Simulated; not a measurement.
The relaxed structure here is a generated cell of VBiO4: the first start was made by a random draw of sites in a space group, and the end was not matched to a known phase here, so it may be hypothetical. Known forms of VBiO4 include space group No. 88.

A relaxed structure of VBiO4. Level of theory: PBE (plane waves to 420 eV, PAW, scalar-relativistic).

```xyz
6
Lattice="4.9812 0.0000 0.0000 0.0000 4.9812 0.0000 0.0000 0.0000 3.5462" Properties=species:S:1:pos:R:3 pbc="T T T"
Bi     2.4906     2.4906     0.0000
O      0.7343     2.4906     1.7731
O      4.2470     2.4906     1.7731
O      2.4906     0.7343     1.7731
O      2.4906     4.2470     1.7731
V      0.0000     0.0000     1.7731
```

**Question.** Determine the symmetry and give the standard cell with its independent sites.

**Answer.** Space group P4/mmm (No. 123); a = 4.9812 Å, b = 4.9812 Å, c = 3.5462 Å, α = 90.00°, β = 90.00°, γ = 90.00°

```json
[
 {"atom": "Bi", "site": "1c", "symmetry": "4/mmm", "x": "0.5000", "y": "0.5000", "z": "0.0000"},
 {"atom": "O", "site": "4o", "symmetry": "m2m.", "x": "0.1474", "y": "0.5000", "z": "0.5000"},
 {"atom": "V", "site": "1b", "symmetry": "4/mmm", "x": "0.0000", "y": "0.0000", "z": "0.5000"}
]
```

**Question.** Give the shortest distances between elements (the closest pairs, up to five, under 3.6 Å).

**Answer.** O–O 1.47 Å; Bi–O 2.50 Å; O–V 2.60 Å; Bi–Bi 3.55 Å; V–V 3.55 Å.

The volume per atom is 14.67 Å³. The density comes out as 6.11 g/cm³, the band gap comes out as zero (metallic) and the density of states at the Fermi level is about 0.47 states/eV/atom (0.05 eV Fermi–Dirac broadening, 10×10×13 k-mesh). The magnetic moment is net 0.55 μB/atom, ferromagnetic.

The relaxed cell holds bonded O–O pairs (1.47 Å). Spin state reached: ferromagnetic (net 0.55 μB/atom), from parallel starting moments; other spin orders were not run from this start. The d or f electrons are treated with no Hubbard U.

The run could not lose the symmetry of its start, so the end can be a saddle point.
